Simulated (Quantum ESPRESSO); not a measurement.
**CaI2 (changed cell): field gradients at the nuclei**

```yaml
crystal:
  lattice:
    - [4.48368, 0.00000, 0.00000]
    - [-2.24184, 3.88298, 0.00000]
    - [0.00000, 0.00000, 7.35403]
  atoms:
    - { symbol: Ca, position: [0.00000, 0.00000, 0.00000] }
    - { symbol: I, position: [0.33333, 0.66667, 0.24240] }
    - { symbol: I, position: [0.66667, 0.33333, 0.75760] }
```
The cell was made here from a computed Materials Project entry: strained by +2 % along the unique axis and by -1 % across it, atoms relaxed (PBE without dispersion, pw.x of a modified build of Quantum ESPRESSO, symmetry kept). The parent is CaI2 in P-3m1; whether this form has been observed was not checked. Stability against distortions was not tested. The layers lie 3.8 Å apart; this gap hangs on dispersion, and neither it nor the stacking was checked against the measured crystal.

Computed: field gradients by a PBE PAW density (pw.x of Quantum ESPRESSO, JTH datasets) with the all-electron reconstruction of Petrilli and co-workers, 20 Ha, k-mesh 6×6×3 through Γ.

| site | site symmetry | Vzz (10²¹ V/m²) | η_Q | ∣C_Q∣ (MHz) |
|---|---|---|---|---|
| Ca (atom 1) | -3m | under 0.2 | – | under 0.19 (⁴³Ca) |
| I (atoms 2, 3) | 3m | -1.39 | 0.00 | 23.4 (¹²⁷I) |

Quadrupole moments taken as inputs (sizes, barn, from the tables of PySCF and pymatgen): ⁴³Ca 0.0408, ¹²⁷I 0.696.

Convention: |Vzz| is the largest principal value, η_Q = (Vxx − Vyy)/Vzz, |C_Q| = |eQVzz/h|. Cores are frozen. I had no test against all-electron runs. Spin–orbit coupling is left out, a limit on I. Static lattice: thermal averaging is not included.
